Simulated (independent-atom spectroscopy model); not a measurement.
PrNi₂P₂: neutron scattering length density

Material: PrNi₂P₂, density 7.174 g/cm³ (from a cell in the Crystallography Open Database). Computed from tabulated neutron scattering lengths and cross sections; absorption goes as the wavelength, and magnetic scattering is left out.

Wavelength 1.798 Å.

```
Scattering length density                                : 4.78 × 10⁻⁶ Å⁻²
Critical q                                               : 0.0155 Å⁻¹
Absorption coefficient                                   : 0.281 cm⁻¹
Incoherent coefficient                                   : 0.141 cm⁻¹
N × coherent cross section (no crystal structure)        : 0.484 cm⁻¹
1/e length, absorption and incoherent                    : 23.7 mm
X-ray scattering length density at Cu Kα (rₑNΣf₁, Henke) : 52.1 × 10⁻⁶ Å⁻²
```
